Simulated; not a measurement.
Input file for the program:

Input:
```yaml
crystal:
  lattice:
    - [3.3773044985, 0.0, 0.0]
    - [0.0, 3.3773044985, 0.0]
    - [0.0, 0.0, 10.2527713917]
  atoms:
    - { symbol: Ta, position: [0.5, 0.0, 0.7669785431] }
    - { symbol: Ta, position: [0.0, 0.5, 0.2330214569] }
    - { symbol: Ta, position: [0.0, 0.5, 0.9256434474] }
    - { symbol: Ta, position: [0.5, 0.0, 0.0743565526] }
    - { symbol: Se, position: [0.0, 0.5, 0.6483424126] }
    - { symbol: Se, position: [0.5, 0.0, 0.3516575874] }
kpoints:
  mp_grid: { grid: [12, 12, 4] }
hamiltonian:
  xc: r2scan
  pseudopotentials: { kind: paw }
scf:
  occupations: { method: gaussian, width: 0.05 }
relax:
  f_tol: 0.01
  max_steps: 60
  cell: { stress_tol: 0.015 }
output: { eigenvalues: true }
```

Output (shortened):

```
Pseudopotential: Ta, paw, valence charge 13
Pseudopotential: Se, paw, valence charge 16
Functional definition: r2SCAN
Crystal: 6 atoms, lattice volume = 116.945 Å³
Basis set: ecut = 500 eV, 2981 PW (Γ), exchange–correlation on 100×100×300 points (64 copies of the dense FFT grid, shifted against one another)
Bands: 51, of which v1, the nominal top of the filled ones, is band 42 counted from 1 (41 counted from 0)
Symmetry: 16 space group operations
Space group: P4/nmm (ITA 129), of the structure as read, at distance tolerance 4.9e-5 Å
k-points: 84 of 576
SCF iter   1: F=—  HF=-50736.574455 eV  |F-HF|=—  |Δ(HF+E_count)|=         —  Δρ=8.26e-3  dr2=1.53e-1  dr2_τ=8.58e-2  ethr=1.77e-3  ⟨swp⟩=6.2  Hψ=16264  notcnv=0  defer=13
preconditioner: auto → LDOS
SCF iter   2: F=—  HF=-50736.689612 eV  |F-HF|=—  |Δ(HF+E_count)|=   1.15e-1  Δρ=3.65e-3  dr2=5.52e-2  dr2_τ=3.32e-3  ethr=1.82e-4  ⟨swp⟩=2.9  Hψ=8965  notcnv=0  defer=216
SCF iter   3: F=—  HF=-50736.683106 eV  |F-HF|=—  |Δ(HF+E_count)|=   6.51e-3  Δρ=1.50e-3  dr2=7.29e-3  dr2_τ=2.40e-4  ethr=6.58e-5  ⟨swp⟩=2.1  Hψ=6615  notcnv=0  defer=216
SCF iter   4: F=—  HF=-50736.682767 eV  |F-HF|=—  |Δ(HF+E_count)|=   3.39e-4  Δρ=3.98e-4  dr2=1.87e-4  dr2_τ=3.50e-5  ethr=8.68e-6  ⟨swp⟩=2.0  Hψ=5656  notcnv=0  defer=216
SCF iter   5: F=—  HF=-50736.682782 eV  |F-HF|=—  |Δ(HF+E_count)|=   1.47e-5  Δρ=1.16e-4  dr2=5.51e-5  dr2_τ=8.91e-7  ethr=2.23e-7  ⟨swp⟩=2.0  Hψ=7259  notcnv=0  defer=216
SCF iter   6: F=—  HF=-50736.682783 eV  |F-HF|=—  |Δ(HF+E_count)|=   5.58e-7  Δρ=4.31e-5  dr2=3.72e-6  dr2_τ=1.56e-7  ethr=6.55e-8  ⟨swp⟩=1.7  Hψ=4447  notcnv=0  defer=216
SCF iter   7: F=—  HF=-50736.682783 eV  |F-HF|=—  |Δ(HF+E_count)|=   4.65e-7  Δρ=9.96e-6  dr2=2.65e-7  dr2_τ=6.12e-9  ethr=4.43e-9  ⟨swp⟩=2.1  Hψ=5504  notcnv=0  defer=216
SCF iter   8: F=-50736.682783 eV  HF=-50736.682783 eV  |F-HF|=2.28e-9  |Δ(HF+E_count)|=   8.43e-9  Δρ=2.69e-6  dr2=8.03e-9  dr2_τ=5.62e-10  ethr=1.19e-10  ⟨swp⟩=10.4  Hψ=16729  notcnv=0
SCF 1 converged in 8 iterations: F = -50736.682783 eV  dr2 = 8.03e-9
relax step   1: F+E_penalty+E_count = -50736.68278320 eV  Δ(F+E_penalty+E_count) = +0.000e0 eV  max|allowed force component| = 1.223e-2 eV/Å  Δτ_max = 0.0000 Å  P = -0.035 GPa  Ω = 116.945 Å³  (8 SCF iters, dr2 threshold 1.00e-7 eV, accepted)
Crystal: 6 atoms, lattice volume = 116.743 Å³
Basis set: ecut = 500 eV, 2965 PW (Γ), exchange–correlation on 100×100×300 points (64 copies of the dense FFT grid, shifted against one another)
iter 1 solved again at ethr=8.09e-6 eV; its pass at ethr=3.10e-3 eV (dr2=6.80e-3 eV) is discarded
SCF iter   1: F=—  HF=-50736.682788 eV  |F-HF|=—  |Δ(HF+E_count)|=         —  Δρ=7.46e-4  dr2=6.63e-3  dr2_τ=9.25e-4  ethr=8.09e-6  ⟨swp⟩=1.6  Hψ=14989  notcnv=0
preconditioner: auto → LDOS
SCF iter   2: F=—  HF=-50736.682962 eV  |F-HF|=—  |Δ(HF+E_count)|=   1.74e-4  Δρ=6.67e-4  dr2=2.66e-3  dr2_τ=1.01e-4  ethr=7.90e-6  ⟨swp⟩=2.0  Hψ=5854  notcnv=0
SCF iter   3: F=—  HF=-50736.682736 eV  |F-HF|=—  |Δ(HF+E_count)|=   2.26e-4  Δρ=1.03e-4  dr2=4.64e-5  dr2_τ=3.32e-6  ethr=3.16e-6  ⟨swp⟩=2.0  Hψ=5205  notcnv=0
SCF iter   4: F=—  HF=-50736.682730 eV  |F-HF|=—  |Δ(HF+E_count)|=   6.16e-6  Δρ=3.17e-5  dr2=1.65e-6  dr2_τ=1.88e-7  ethr=5.52e-8  ⟨swp⟩=2.0  Hψ=6102  notcnv=0
SCF iter   5: F=—  HF=-50736.682729 eV  |F-HF|=—  |Δ(HF+E_count)|=   5.65e-7  Δρ=8.11e-6  dr2=1.30e-7  dr2_τ=7.76e-9  ethr=1.96e-9  ⟨swp⟩=2.0  Hψ=6134  notcnv=0
SCF iter   6: F=—  HF=-50736.682729 eV  |F-HF|=—  |Δ(HF+E_count)|=   3.46e-8  Δρ=2.57e-6  dr2=1.04e-8  dr2_τ=4.57e-10  ethr=1.55e-10  ⟨swp⟩=2.8  Hψ=7397  notcnv=0
SCF iter   7: F=-50736.682729 eV  HF=-50736.682729 eV  |F-HF|=8.73e-11  |Δ(HF+E_count)|=   5.88e-9  Δρ=6.63e-7  dr2=7.41e-10  dr2_τ=9.89e-11  ethr=1.11e-11  ⟨swp⟩=5.1  Hψ=14137  notcnv=0
SCF 2 converged in 7 iterations: F = -50736.682729 eV  dr2 = 7.41e-10
relax step   2: F+E_penalty+E_count = -50736.68272932 eV  Δ(F+E_penalty+E_count) = +5.388e-5 eV  max|allowed force component| = 4.020e-2 eV/Å  Δτ_max = 0.0043 Å  P = +0.098 GPa  Ω = 116.743 Å³  energy of the carried Pulay correction = +5.102e-5 eV  (7 SCF …
Crystal: 6 atoms, lattice volume = 116.871 Å³
iter 1 solved again at ethr=3.69e-6 eV; its pass at ethr=3.10e-3 eV (dr2=3.10e-3 eV) is discarded
SCF iter   1: F=—  HF=-50736.682858 eV  |F-HF|=—  |Δ(HF+E_count)|=         —  Δρ=4.89e-4  dr2=3.03e-3  dr2_τ=3.88e-4  ethr=3.69e-6  ⟨swp⟩=1.4  Hψ=14931  notcnv=0
preconditioner: auto → LDOS
SCF iter   2: F=—  HF=-50736.682927 eV  |F-HF|=—  |Δ(HF+E_count)|=   6.94e-5  Δρ=4.52e-4  dr2=1.28e-3  dr2_τ=5.29e-5  ethr=3.60e-6  ⟨swp⟩=2.0  Hψ=5407  notcnv=0
SCF iter   3: F=—  HF=-50736.682821 eV  |F-HF|=—  |Δ(HF+E_count)|=   1.06e-4  Δρ=7.04e-5  dr2=9.82e-6  dr2_τ=1.62e-6  ethr=1.52e-6  ⟨swp⟩=2.0  Hψ=4990  notcnv=0
SCF iter   4: F=—  HF=-50736.682816 eV  |F-HF|=—  |Δ(HF+E_count)|=   4.58e-6  Δρ=2.26e-5  dr2=7.82e-7  dr2_τ=7.37e-8  ethr=1.17e-8  ⟨swp⟩=2.0  Hψ=6137  notcnv=0
SCF iter   5: F=—  HF=-50736.682818 eV  |F-HF|=—  |Δ(HF+E_count)|=   1.93e-6  Δρ=5.15e-6  dr2=5.07e-8  dr2_τ=4.54e-9  ethr=9.31e-10  ⟨swp⟩=2.0  Hψ=6133  notcnv=0
SCF iter   6: F=—  HF=-50736.682818 eV  |F-HF|=—  |Δ(HF+E_count)|=   1.17e-8  Δρ=1.75e-6  dr2=6.29e-9  dr2_τ=1.38e-10  ethr=6.04e-11  ⟨swp⟩=2.5  Hψ=7619  notcnv=0
SCF iter   7: F=—  HF=-50736.682818 eV  |F-HF|=—  |Δ(HF+E_count)|=   1.56e-9  Δρ=4.65e-7  dr2=4.67e-10  dr2_τ=3.25e-11  ethr=7.48e-12  ⟨swp⟩=2.0  Hψ=5438  notcnv=0
SCF iter   8: F=—  HF=-50736.682818 eV  |F-HF|=—  |Δ(HF+E_count)|=  1.09e-10  Δρ=1.10e-7  dr2=1.15e-11  dr2_τ=1.37e-12  ethr=1.00e-12  ⟨swp⟩=2.1  Hψ=5267  notcnv=0
SCF iter   9: F=-50736.682818 eV  HF=-50736.682818 eV  |F-HF|=0.00e0  |Δ(HF+E_count)|=    0.00e0  Δρ=2.38e-8  dr2=1.24e-12  dr2_τ=8.38e-14  ethr=1.00e-12  ⟨swp⟩=6.0  Hψ=17840  notcnv=0
SCF 3 converged in 9 iterations: F = -50736.682818 eV  dr2 = 1.24e-12
relax step   3: F+E_penalty+E_count = -50736.68281796 eV  Δ(F+E_penalty+E_count) = -3.476e-5 eV  max|allowed force component| = 9.456e-4 eV/Å  Δτ_max = 0.0019 Å  P = -0.003 GPa  Ω = 116.871 Å³  energy of the carried Pulay correction = +1.864e-5 eV  (9 SCF iters, accepted)
Crystal: 6 atoms, lattice volume = 116.871 Å³
iter 1 solved again at ethr=1.38e-8 eV; its pass at ethr=3.10e-3 eV (dr2=1.16e-5 eV) is discarded
SCF iter   1: F=—  HF=-50736.682798 eV  |F-HF|=—  |Δ(HF+E_count)|=         —  Δρ=1.35e-6  dr2=2.72e-10  dr2_τ=2.40e-9  ethr=1.38e-8  ⟨swp⟩=4.0  Hψ=30382  notcnv=0
preconditioner: auto → LDOS
SCF iter   2: F=—  HF=-50736.682799 eV  |F-HF|=—  |Δ(HF+E_count)|=   6.65e-7  Δρ=2.19e-7  dr2=1.13e-10  dr2_τ=4.76e-12  ethr=1.00e-12  ⟨swp⟩=3.3  Hψ=9321  notcnv=0
SCF iter   3: F=—  HF=-50736.682799 eV  |F-HF|=—  |Δ(HF+E_count)|=  3.64e-11  Δρ=7.27e-8  dr2=1.72e-11  dr2_τ=9.20e-13  ethr=1.00e-12  ⟨swp⟩=1.2  Hψ=4319  notcnv=0
SCF iter   4: F=-50736.682799 eV  HF=-50736.682799 eV  |F-HF|=0.00e0  |Δ(HF+E_count)|=  2.91e-11  Δρ=1.90e-8  dr2=5.47e-13  dr2_τ=4.67e-14  ethr=1.00e-12  ⟨swp⟩=7.8  Hψ=19640  notcnv=0
SCF 4 converged in 4 iterations: F = -50736.682799 eV  dr2 = 5.47e-13
relax step   4: F+E_penalty+E_count = -50736.68279856 eV  Δ(F+E_penalty+E_count) = +1.940e-5 eV  max|allowed force component| = 9.472e-4 eV/Å  Δτ_max = 0.0000 Å  P = -0.003 GPa  Ω = 116.871 Å³  stress off target by 9.28e-3 GPa  SCF on the basis re-selected at …
basis re-selected at this cell: Δ(F+E_penalty+E_count) = +1.940e-5 eV, ΔP =  0.000 GPa vs the last step
the relaxation is at rest under the 16 symmetry operations that the run kept from its start: a minimum is not shown …
SCF converged after 4 iterations
Stability not checked: this state was not tested for a lower state beside it, because too few of the mixer's solves of this state at the end of the SCF gave a …
Free energy (F): -50736.682799 eV
Harris-Foulkes:  -50736.682799 eV  (|F-HF|=0.00e0)
Internal energy: -50736.677738 eV  (E = F + TS)
E sigma→0 (E₀):  -50736.680268 eV
Entropy (-TS):   -0.005061 eV (-0.843 meV/atom)
Fermi energy:    16.056864 eV
--- Per-component energies (eV) ---
  E_band       = -1228.977838
  E_kinetic    = 1709.556986
  E_local      = -7333.365056  (includes V_loc(G=0)·N_el)
  E_nonlocal   = -1130.391236
  E_hartree    = 3321.172109
  E_xc         = -1016.643745
  E_vxc        = -1102.686558  (∫ρ·V_xc dr)
  E_paw        = -37542.788086  (= ΣΔE_a)
  E_vpaw       = -69.478641  (= ΣTr[D̂ρ^β])
  E_aug_tail   = -0.000110  (compensation charges beyond the density's cutoff)
  E_vtau       = 55.042563  (kinetic-family band-sum trace: ∫τ·v_τ [+ j·A + Jᵃ·Aᵃ] dr)
  E_ewald      = -8737.663939
  E_core_change = -6.554662  (= ΣΔE_core)
  E_smearing   = -0.005061  (= −TS)
  E_closure    = 0.000000  (closes the sum)
  Σ components = -50736.682799   (vs F -50736.682799, Δ=0.00e0)
  [band-id]    e_kinetic+e_local+e_nonlocal+2·e_hartree+e_vxc+e_vpaw+e_augmentation_tail+e_vtau = -1228.977832   (vs E_band -1228.977838, Δ=5.89e-6)
--- Forces (eV/Å), atoms counted from 1 ---
  atom   1  Ta     0.00000000     0.00000000    -0.00032521
  atom   2  Ta     0.00000000     0.00000000     0.00032521
  atom   3  Ta     0.00000000     0.00000000     0.00094717
  atom   4  Ta     0.00000000     0.00000000    -0.00094717
  atom   5  Se     0.00000000     0.00000000     0.00085213
  atom   6  Se     0.00000000     0.00000000    -0.00085213
  max |Σ_I F_I| component: 1.08e-19 eV/Å
--- Stress (GPa, compression-positive) ---
       -0.000301       0.000000       0.000000
        0.000000      -0.000301       0.000000
        0.000000       0.000000      -0.009278
  P = ⅓ Tr σ = -0.0033 GPa (-0.033 kbar)
--- Band table (eV; the first three rows and the last of 84) ---
  k-point 0: bands = ["-54.3136", "-54.3127", "-53.3337", "-53.2118", "-33.8073", "-33.8072", "-33.8012", "-33.8012", "-33.8009", "-33.8009", "-33.7886", "-33.7885", "-33.7835", "-33.7834", "-20.2270", "-20.2270", "-20.2083", "-20.2083", "-20.1717", …
  k-point 1: bands = ["-54.3136", "-54.3127", "-53.3337", "-53.2118", "-33.8073", "-33.8072", "-33.8012", "-33.8012", "-33.8009", "-33.8009", "-33.7886", "-33.7885", "-33.7835", "-33.7834", "-20.2270", "-20.2270", "-20.2083", "-20.2083", "-20.1718", …
  k-point 2: bands = ["-54.3136", "-54.3127", "-53.3337", "-53.2118", "-33.8073", "-33.8072", "-33.8012", "-33.8012", "-33.8009", "-33.8009", "-33.7886", "-33.7885", "-33.7835", "-33.7834", "-20.2270", "-20.2270", "-20.2083", "-20.2083", "-20.1719", …
  k-point 83: bands = ["-54.2982", "-54.2982", "-53.2625", "-53.2625", "-33.8052", "-33.8052", "-33.8022", "-33.8022", "-33.8018", "-33.8018", "-33.7904", "-33.7904", "-33.7780", "-33.7780", "-20.4381", "-20.4381", "-20.3943", "-20.3943", "-20.0758", …
--- Relaxed structure (3 steps of the walk, 2 accepted, 1 SCFs on fresh bases) ---
  F+E_penalty+E_count = -50736.68279856 eV   max|allowed force component| = 9.472e-4 eV/Å   (the final SCF, on the basis selected at the relaxed cell)
  cell:  # Å, volume = 116.8710 Å³
    - [3.376708416581072, 0.0, 0.0]
    - [0.0, 3.376708416581072, 0.0]
    - [0.0, 0.0, 10.249902529468333]
  atoms:
    - { symbol: Ta, position: [0.5, 0.0, 0.7668757941285484] }
    - { symbol: Ta, position: [0.0, 0.5, 0.23312420587145166] }
    - { symbol: Ta, position: [0.0, 0.5, 0.9256472007169967] }
    - { symbol: Ta, position: [0.5, 0.0, 0.0743527992830036] }
    - { symbol: Se, position: [0.0, 0.5, 0.6481576385653759] }
    - { symbol: Se, position: [0.5, 0.0, 0.3518423614346242] }
```

Cost: about 6 core-minutes (a rough figure) on shared cores.

The first step of the workflow began from a Materials Project structure, measured or hypothetical; the Crystallography Open Database files this formula in space group No. 129, but the cells were not matched. Whether it is the stable phase at ambient conditions was not checked. The cell was relaxed with r²SCAN under the symmetry of its start; its stability against distortions is not shown here. No spin polarisation was allowed. A crystal of weakly bound layers computed without a dispersion correction: the cell and the soft elastic constants depend strongly on that. Spin–orbit coupling is left out wherever it is not named.

Potentials: the later of the program's two PAW sets.

The program is a plane-wave DFT code.
